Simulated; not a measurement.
Ca₂H₃Br:
```
CELL_PARAMETERS angstrom
      3.89325     0.00000     0.00000
     -1.94662     3.37165     0.00000
      0.00000     0.00000     6.85493
ATOMIC_POSITIONS crystal
  Ca 0.66667 0.33333 0.18502
  Ca 0.33333 0.66667 0.81498
  H  0.66667 0.33333 0.85117
  H  0.33333 0.66667 0.14883
  H  0.00000 0.00000 0.00000
  Br 0.00000 0.00000 0.50000
```

Relaxed with r²SCAN.

### Question
Give charges and volumes of the independent atoms from Bader basins, r²SCAN (plane waves, PAW).

### Answer


```json
[
 {"atom": "Ca1", "Bader charge (e)": "+1.50", "Bader volume (Å³)": "13.2"},
 {"atom": "H3", "Bader charge (e)": "-0.73", "Bader volume (Å³)": "9.9"},
 {"atom": "H5", "Bader charge (e)": "-0.71", "Bader volume (Å³)": "10.5"},
 {"atom": "Br6", "Bader charge (e)": "-0.82", "Bader volume (Å³)": "33.4"}
]
```

Space group P-3m1. The first step of the workflow began from a Materials Project structure, measured or hypothetical; the Crystallography Open Database copy checked does not list it. Its standing as an ambient phase is unchecked. Symmetry was held in the r²SCAN relaxation; whether a distortion lowers the energy is not shown.

Potentials: the later of the program's two PAW sets.
